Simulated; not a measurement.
A starting guess for SnTe:

```
CELL_PARAMETERS angstrom
      0.00000     3.08120     3.08120
      3.08120     0.00000     3.08120
      3.08120     3.08120     0.00000
ATOMIC_POSITIONS crystal
  Te 0.00000 0.00000 0.00000
  Sn 0.50000 0.50000 0.50000
```

**Question.** What pressure does PBEsol in a plane-wave PAW code find here?

**Answer.** 3.2 GPa.

**Question.** Cell and atoms are relaxed under the start's symmetry. What changes?

**Answer.** The volume grows by 6.0 % and the energy changes by -17 meV/atom; space group Fm-3m. Structure at the end of this first relaxation, on a coarse k-mesh:
```
CELL_PARAMETERS angstrom
      0.00000     3.14211     3.14211
      3.14211     0.00000     3.14211
      3.14211     3.14211     0.00000
ATOMIC_POSITIONS crystal
  Te 0.00000 0.00000 0.00000
  Sn 0.50000 0.50000 0.50000
```

Symmetry was held in the PBEsol (later HSE06) relaxation. Scalar-relativistic: spin–orbit coupling is off unless named, which matters more the heavier the elements.

Potentials: the later of the program's two PAW sets.
